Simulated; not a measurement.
Starting cell, CoPtO2 (delafossite type, space group R-3m):

```
CoPtO2
1.0
    1.42684     0.82379     5.96805
   -1.42684     0.82379     5.96805
    0.00000    -1.64757     5.96805
Pt Co O
1 1 2
Direct
  0.00000   0.00000   0.00000
  0.50000   0.50000   0.50000
  0.11235   0.11235   0.11235
  0.88765   0.88765   0.88765
```

Two-dimensional scan of atom 2 (Co, nearest neighbour O at 1.913 Å; its periodic images, 2.9 Å or more away, move with it): u runs along (1.000, 0.000, 0.000), v along (0.000, 1.000, 0.000) (Cartesian). Cell and other atoms are fixed.

The numbers are results of PBE (plane waves to 420 eV, PAW, scalar-relativistic), not measurements. k mesh 13×13×13 (Γ-centred), Fermi-Dirac smearing 0.05 eV. Stress and pressure are positive under compression. Points where atoms come too close for the PAW data are left out (x in tables, blank in figures). With partly filled bands, energies and forces of such displacements shift with the k mesh and the smearing. On this mesh the relaxed cell isn't quite at rest: it carries a pressure of -0.2 GPa (compression positive) at the zero of the scan. CoPtO2 is run without spin polarisation and with no Hubbard U. CoPtO2 was placed on the delafossite prototype; in this space group it isn't among the measured cells at hand, so whether it has been observed is unchecked. CoPtO2 was relaxed with its symmetry unable to fall. Spin-orbit coupling is left out, though Pt is heavy.

Predict the P (GPa) at all points of the grid u = -0.630, -0.315, 0.000, 0.315, 0.630 by v = -0.630, -0.315, 0.000, 0.315, 0.630.

P (GPa), with u across and v down:

```tsv
v \ u	-0.630	-0.315	0.000	0.315	0.630
-0.630	x	60.6	x	60.6	x
-0.315	x	26.6	13.2	26.6	x
0.000	49.7	13.2	-0.2	13.2	49.7
0.315	x	26.6	13.2	26.6	x
0.630	x	60.6	x	60.6	x
```

(A displaced cell: forces are minus the slopes of the energy, force constants its curvatures, and phonons follow from these.)
